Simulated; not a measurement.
A run. Input:

Input:
```yaml
crystal:
  lattice:
    - [3.4655764287, 0.0, 0.0]
    - [-1.7327882143, 3.001277226, 0.0]
    - [0.0, 0.0, 30.0]
  periodic: [true, true, false]
  atoms:
    - { symbol: F, position: [0.6666666667, 0.3333333333, 0.4681404617] }
    - { symbol: Ca, position: [0.0, 0.0, 0.5] }
    - { symbol: F, position: [0.3333333333, 0.6666666667, 0.5318595383] }
kpoints:
  mp_grid: { grid: [12, 12, 1] }
basis: { xc_grid: 2 }
hamiltonian:
  xc: pbe
  pseudopotentials: { kind: paw }
scf:
  occupations: { method: gaussian, width: 0.005 }
relax:
  f_tol: 0.005
  max_steps: 150
output:
  eigenvalues: true
  stress: true
  write_potential: true
  volumetric_format: []
```

Output (shortened):

```
WARN output.stress: scf.convergence.dr2_threshold = 2.5e-8 eV (the default of a walk held to its f_tol) is looser than the 3e-10 eV advised for a printed …
Pseudopotential: F, paw, valence charge 7
Pseudopotential: Ca, paw, valence charge 10
Functional definition: PBE
Crystal: 3 atoms, lattice volume = 312.035 Å³
Basis set: ecut = 420 eV, 6071 PW (Γ), exchange–correlation on 48×48×432 points (8 copies of the dense FFT grid, shifted against one another)
Bands: 16, of which v1, the nominal top of the filled ones, is band 12 counted from 1 (11 counted from 0)
Symmetry: 12 space group operations
Space group: P-3m1 (ITA 164), of the structure as read, at distance tolerance 6.8e-5 Å
k-points: 19 of 144
SCF iter   1: F=—  HF=-3439.295023 eV  |F-HF|=—  |Δ(HF+E_count)|=         —  Δρ=7.01e-4  dr2=3.22e-3  ethr=1.77e-3  ⟨swp⟩=17.1  Hψ=3310  notcnv=0
preconditioner: auto → none
SCF iter   2: F=—  HF=-3439.296480 eV  |F-HF|=—  |Δ(HF+E_count)|=   1.46e-3  Δρ=9.24e-4  dr2=1.95e-3  ethr=1.34e-5  ⟨swp⟩=5.0  Hψ=1032  notcnv=0
SCF iter   3: F=—  HF=-3439.296167 eV  |F-HF|=—  |Δ(HF+E_count)|=   3.14e-4  Δρ=1.32e-4  dr2=1.13e-4  ethr=8.13e-6  ⟨swp⟩=3.3  Hψ=586  notcnv=0
SCF iter   4: F=—  HF=-3439.296541 eV  |F-HF|=—  |Δ(HF+E_count)|=   3.74e-4  Δρ=7.47e-5  dr2=1.90e-5  ethr=4.72e-7  ⟨swp⟩=5.8  Hψ=758  notcnv=0
SCF iter   5: F=—  HF=-3439.296609 eV  |F-HF|=—  |Δ(HF+E_count)|=   6.82e-5  Δρ=1.76e-5  dr2=6.76e-7  ethr=7.91e-8  ⟨swp⟩=5.7  Hψ=749  notcnv=0
iter 6 did not close the SCF: its close was put off until two iterations running show no level that it waits for move by more than its bar …
SCF iter   6: F=-3439.296609 eV  HF=-3439.296609 eV  |F-HF|=5.65e-8  |Δ(HF+E_count)|=   4.78e-7  Δρ=5.94e-6  dr2=6.61e-8  ethr=2.60e-9  ⟨swp⟩=20.5  Hψ=3375  notcnv=0
iter 7 did not close the SCF: its close was put off until two iterations running show no level that it waits for move by more than its bar …
SCF iter   7: F=-3439.296609 eV  HF=-3439.296609 eV  |F-HF|=6.37e-12  |Δ(HF+E_count)|=   1.59e-8  Δρ=3.23e-7  dr2=1.73e-10  ethr=2.75e-10  ⟨swp⟩=9.0  Hψ=2288  notcnv=0
SCF iter   8: F=-3439.296609 eV  HF=-3439.296609 eV  |F-HF|=4.05e-11  |Δ(HF+E_count)|=  1.04e-10  Δρ=7.85e-8  dr2=9.98e-12  ethr=1.00e-12  ⟨swp⟩=6.8  Hψ=1782  notcnv=0
SCF 1 converged in 8 iterations: F = -3439.296609 eV  dr2 = 9.98e-12
relax step   1: F+E_penalty+E_count = -3439.29660934 eV  Δ(F+E_penalty+E_count) = +0.000e0 eV  max|allowed force component| = 5.101e-1 eV/Å  Δτ_max = 0.0000 Å  (8 SCF iters, dr2 threshold 6.25e-7 eV, accepted)
Crystal: 3 atoms, lattice volume = 312.035 Å³
iter 1 solved again at ethr=1.78e-4 eV; its pass at ethr=3.10e-3 eV (dr2=4.26e-2 eV) is discarded
SCF iter   1: F=—  HF=-3439.353048 eV  |F-HF|=—  |Δ(HF+E_count)|=         —  Δρ=2.66e-3  dr2=4.21e-2  ethr=1.78e-4  ⟨swp⟩=2.8  Hψ=1581  notcnv=0
preconditioner: auto → none
SCF iter   2: F=—  HF=-3439.333567 eV  |F-HF|=—  |Δ(HF+E_count)|=   1.95e-2  Δρ=7.45e-4  dr2=1.69e-3  ethr=1.75e-4  ⟨swp⟩=4.1  Hψ=801  notcnv=0
SCF iter   3: F=—  HF=-3439.333298 eV  |F-HF|=—  |Δ(HF+E_count)|=   2.69e-4  Δρ=3.32e-4  dr2=1.86e-4  ethr=7.05e-6  ⟨swp⟩=4.9  Hψ=816  notcnv=0
SCF iter   4: F=—  HF=-3439.333265 eV  |F-HF|=—  |Δ(HF+E_count)|=   3.37e-5  Δρ=1.47e-4  dr2=2.35e-5  ethr=7.73e-7  ⟨swp⟩=3.1  Hψ=641  notcnv=0
SCF iter   5: F=-3439.333272 eV  HF=-3439.333272 eV  |F-HF|=3.45e-7  |Δ(HF+E_count)|=   7.06e-6  Δρ=3.18e-5  dr2=1.32e-6  ethr=6.78e-8  ⟨swp⟩=24.4  Hψ=3816  notcnv=0
SCF 2 converged in 5 iterations: F = -3439.333272 eV  dr2 = 1.32e-6
  Residual-converged pass: ⟨swp⟩=10.3  Hψ=600  notcnv=0  max |occ|·‖R‖ = 7.0e-9 eV (tolerance 1.0e-8 eV)  dr2=1.32e-6  dr2_onsite=2.51e-7  max |Δocc| = 0.0e0
relax step   2: F+E_penalty+E_count = -3439.33327195 eV  Δ(F+E_penalty+E_count) = -3.666e-2 eV  max|allowed force component| = 1.053e-2 eV/Å  Δτ_max = 0.0709 Å  (5 SCF iters, dr2 threshold 1.63e-5 eV, accepted)
Crystal: 3 atoms, lattice volume = 312.035 Å³
iter 1 solved again at ethr=5.46e-9 eV; its pass at ethr=3.10e-3 eV (dr2=1.31e-6 eV) is discarded
SCF iter   1: F=—  HF=-3439.333241 eV  |F-HF|=—  |Δ(HF+E_count)|=         —  Δρ=3.17e-5  dr2=1.31e-6  ethr=5.46e-9  ⟨swp⟩=1.0  Hψ=1064  notcnv=0
preconditioner: auto → none
SCF iter   2: F=—  HF=-3439.333272 eV  |F-HF|=—  |Δ(HF+E_count)|=   3.06e-5  Δρ=1.40e-5  dr2=1.91e-7  ethr=5.46e-9  ⟨swp⟩=2.5  Hψ=530  notcnv=0
SCF iter   3: F=—  HF=-3439.333272 eV  |F-HF|=—  |Δ(HF+E_count)|=   2.75e-7  Δρ=5.24e-6  dr2=3.99e-8  ethr=7.95e-10  ⟨swp⟩=2.9  Hψ=547  notcnv=0
iter 4 did not close the SCF: its close was put off until two iterations running show no level that it waits for move by more than its bar …
SCF iter   4: F=-3439.333272 eV  HF=-3439.333272 eV  |F-HF|=5.28e-9  |Δ(HF+E_count)|=   2.64e-8  Δρ=2.30e-6  dr2=9.66e-9  ethr=1.04e-10  ⟨swp⟩=13.5  Hψ=2615  notcnv=0
iter 5 did not close the SCF: its close was put off until two iterations running show no level that it waits for move by more than its bar …
SCF iter   5: F=-3439.333272 eV  HF=-3439.333272 eV  |F-HF|=1.06e-10  |Δ(HF+E_count)|=  4.26e-10  Δρ=4.40e-7  dr2=3.01e-10  ethr=4.02e-11  ⟨swp⟩=7.1  Hψ=1970  notcnv=0
SCF iter   6: F=-3439.333272 eV  HF=-3439.333272 eV  |F-HF|=2.27e-11  |Δ(HF+E_count)|=  3.46e-11  Δρ=3.82e-8  dr2=2.27e-12  ethr=1.25e-12  ⟨swp⟩=6.8  Hψ=1880  notcnv=0
SCF 3 converged in 6 iterations: F = -3439.333272 eV  dr2 = 2.27e-12
relax step   3: F+E_penalty+E_count = -3439.33327220 eV  Δ(F+E_penalty+E_count) = -2.576e-7 eV  max|allowed force component| = 9.875e-3 eV/Å  Δτ_max = 0.0000 Å  (6 SCF iters, accepted)
Crystal: 3 atoms, lattice volume = 312.035 Å³
SCF iter   1: F=—  HF=-3439.333184 eV  |F-HF|=—  |Δ(HF+E_count)|=         —  Δρ=5.51e-5  dr2=1.77e-5  ethr=7.55e-7  ⟨swp⟩=3.0  Hψ=835  notcnv=0
preconditioner: auto → none
SCF iter   2: F=—  HF=-3439.333286 eV  |F-HF|=—  |Δ(HF+E_count)|=   1.03e-4  Δρ=1.45e-5  dr2=6.07e-7  ethr=7.39e-8  ⟨swp⟩=2.4  Hψ=646  notcnv=0  defer=1
SCF iter   3: F=—  HF=-3439.333286 eV  |F-HF|=—  |Δ(HF+E_count)|=   1.61e-7  Δρ=4.62e-6  dr2=2.85e-8  ethr=1.04e-10  ⟨swp⟩=16.6  Hψ=3090  notcnv=0
iter 4 did not close the SCF: its close was put off until two iterations running show no level that it waits for move by more than its bar …
SCF iter   4: F=-3439.333286 eV  HF=-3439.333286 eV  |F-HF|=6.25e-9  |Δ(HF+E_count)|=   4.41e-8  Δρ=2.92e-6  dr2=1.41e-8  ethr=1.04e-10  ⟨swp⟩=11.6  Hψ=2271  notcnv=0
iter 5 did not close the SCF: its close was put off until two iterations running show no level that it waits for move by more than its bar …
SCF iter   5: F=-3439.333286 eV  HF=-3439.333286 eV  |F-HF|=1.21e-10  |Δ(HF+E_count)|=   2.08e-9  Δρ=4.10e-7  dr2=3.67e-10  ethr=5.89e-11  ⟨swp⟩=7.8  Hψ=2065  notcnv=0
SCF iter   6: F=-3439.333286 eV  HF=-3439.333286 eV  |F-HF|=3.64e-11  |Δ(HF+E_count)|=  1.18e-11  Δρ=1.65e-7  dr2=6.09e-11  ethr=1.53e-12  ⟨swp⟩=7.0  Hψ=1953  notcnv=0
SCF 4 converged in 6 iterations: F = -3439.333286 eV  dr2 = 6.09e-11
relax step   4: F+E_penalty+E_count = -3439.33328626 eV  Δ(F+E_penalty+E_count) = -1.406e-5 eV  max|allowed force component| = 3.150e-4 eV/Å  Δτ_max = 0.0015 Å  (6 SCF iters, accepted)
WARN: The output density's exchange-correlation potential varies sharply where the density is thin …
the relaxation is at rest under the 12 symmetry operations that the run kept from its start: a minimum is not shown …
SCF converged after 6 iterations
Free energy (F): -3439.333286 eV
Harris-Foulkes:  -3439.333286 eV  (|F-HF|=3.64e-11)
Internal energy: -3439.333286 eV  (E = F + TS)
E sigma→0 (E₀):  -3439.333286 eV
Fermi energy:    -5.474515 eV
--- Per-component energies (eV) ---
  E_band       = -477.602788
  E_kinetic    = 694.671236
  E_local      = -34265.682287  (includes V_loc(G=0)·N_el)
  E_nonlocal   = 210.316986
  E_hartree    = 16729.256374
  E_xc         = -299.007368
  E_vxc        = -378.543096  (∫ρ·V_xc dr)
  E_paw        = -1259.619185  (= ΣΔE_a)
  E_vpaw       = -196.882814  (= ΣTr[D̂ρ^β])
  E_aug_tail   = 0.004150  (compensation charges beyond the density's cutoff)
  E_ewald      = 14750.726808
  E_smearing   =  0.000000  (= −TS)
  E_closure    = 0.000000  (closes the sum)
  Σ components = -3439.333286   (vs F -3439.333286, Δ=0.00e0)
  [band-id]    e_kinetic+e_local+e_nonlocal+2·e_hartree+e_vxc+e_vpaw+e_augmentation_tail = -477.603076   (vs E_band -477.602788, Δ=-2.89e-4)
--- Forces (eV/Å), atoms counted from 1 ---
  atom   1  F      0.00000000     0.00000000     0.00031502
  atom   2  Ca     0.00000000     0.00000000     0.00000000
  atom   3  F      0.00000000     0.00000000    -0.00031502
  max |Σ_I F_I| component: 2.31e-18 eV/Å
--- 2D stress c σ (N/m, compression-positive) ---
        2.781584       0.000000       0.000000
        0.000000       2.781584       0.000000
        0.000000       0.000000       0.000000
  P = ½ c Tr σ = 2.7816 N/m
--- Band table (eV; the first three rows and the last of 19) ---
  k-point 0: bands = ["-44.8553", "-28.7381", "-28.4969", "-25.7222", "-25.7222", "-25.2904", "-10.5185", "-10.4755", "-10.4755", "-9.4413", "-9.3987", "-9.3987", "-1.6913 (-1.6913°)", "-0.6771 (-0.6772°)", "0.1718", "0.3149"]
  k-point 1: bands = ["-44.8505", "-28.7197", "-28.5492", "-25.7304", "-25.6758", "-25.3219", "-10.4944", "-10.4797", "-10.4482", "-9.4729", "-9.4206", "-9.4017", "-1.5359 (-1.5359°)", "-0.5974 (-0.5975°)", "0.2896", "0.3062"]
  k-point 2: bands = ["-44.8373", "-28.7107", "-28.6402", "-25.7527", "-25.5818", "-25.3855", "-10.4927", "-10.4268", "-10.3734", "-9.6378", "-9.4798", "-9.3233", "-1.1150 (-1.1150°)", "-0.3866 (-0.3866°)", "0.1509", "0.6290"]
  k-point 18: bands = ["-44.7736", "-28.8511", "-28.8511", "-25.8745", "-25.4221", "-25.4221", "-10.3775", "-10.2818", "-10.2818", "-9.6090", "-9.6090", "-9.5585", "0.2339", "0.2963", "0.2963", "2.1078"]
  ° read free of the cell's end (the report's vacuum.weakly_bound_levels)
--- Relaxed structure (4 steps of the walk, 4 accepted, 0 SCFs on fresh bases) ---
  F+E_penalty+E_count = -3439.33328626 eV   max|allowed force component| = 3.150e-4 eV/Å
  cell:  # Å, volume = 312.0347 Å³
    - [3.4655764286937933, -2.8867423360836102e-11, 0.0]
    - [-1.7327882143218964, 3.001277226019809, 0.0]
    - [0.0, 0.0, 30.0]
  atoms:
    - { symbol: F, position: [0.6666666666666665, 0.3333333333333332, 0.46572842595629504] }
    - { symbol: Ca, position: [0.0, 0.0, 0.5] }
    - { symbol: F, position: [0.3333333333333333, 0.6666666666666664, 0.534271574043705] }
```

Cost: about 30 core-seconds (a rough figure) on shared cores.

This run is a variant of the relaxed cell: strain -4 % along x, -4 % along y, atoms relaxed.

The layer was typed in or built on a layer type; whether it exists free-standing was not checked. The strained cell keeps its size and symmetry.

Potentials: the later of the program's two PAW sets.

The program is a plane-wave DFT code.
